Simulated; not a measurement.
ZnGa$_{2}$O$_{4}$:
```yaml
crystal:
  lattice:
    - [0.00000, 4.16405, 4.16405]
    - [4.16405, 0.00000, 4.16405]
    - [4.16405, 4.16405, 0.00000]
  atoms:
    - { symbol: Zn, position: [0.00000, 0.00000, 0.00000] }
    - { symbol: Zn, position: [0.25000, 0.25000, 0.25000] }
    - { symbol: Ga, position: [0.62500, 0.62500, 0.12500] }
    - { symbol: Ga, position: [0.62500, 0.12500, 0.62500] }
    - { symbol: Ga, position: [0.62500, 0.62500, 0.62500] }
    - { symbol: Ga, position: [0.12500, 0.62500, 0.62500] }
    - { symbol: O, position: [0.38660, 0.84020, 0.38660] }
    - { symbol: O, position: [0.86340, 0.86340, 0.86340] }
    - { symbol: O, position: [0.84020, 0.38660, 0.38660] }
    - { symbol: O, position: [0.86340, 0.86340, 0.40980] }
    - { symbol: O, position: [0.38660, 0.38660, 0.84020] }
    - { symbol: O, position: [0.40980, 0.86340, 0.86340] }
    - { symbol: O, position: [0.38660, 0.38660, 0.38660] }
    - { symbol: O, position: [0.86340, 0.40980, 0.86340] }
```

Relaxed with r²SCAN. Special points in fractions of this cell's reciprocal vectors: Γ (0.000, 0.000, 0.000); X (0.500, 0.000, 0.500); U (0.625, 0.250, 0.625); K (0.375, 0.375, 0.750); L (0.500, 0.500, 0.500); W (0.500, 0.250, 0.750).

**Question.** List the band energies nearest the valence-band maximum at these points for DFT-r²SCAN with spin–orbit coupling with PAW potentials.

**Answer.** In eV from the valence-band maximum; about four levels below and three above (degenerate sets whole), none deeper than 8.9 eV; points with the same levels are listed once.

```json
[
 {"k": "Γ", "below": "-0.19 -0.19 -0.18 -0.18 -0.18 -0.18", "above": "3.23 3.23 6.81 6.81"},
 {"k": "X", "below": "-0.25 -0.25 -0.25 -0.25", "above": "6.82 6.82 6.82 6.82"},
 {"k": "U", "below": "-0.37 -0.37 -0.05 -0.05", "above": "7.10 7.10 7.11 7.11"},
 {"k": "L", "below": "-0.07 -0.07 -0.07 -0.07", "above": "6.08 6.08 6.25 6.25"},
 {"k": "W", "below": "-0.26 -0.26 -0.23 -0.23", "above": "7.35 7.35 7.36 7.36"}
]
```

Space group Fd-3m (spinel). The r²SCAN relaxation kept the symmetry of its start; of distortions, only those at the zone centre were tested.

Potentials: the later of the program's two PAW sets.
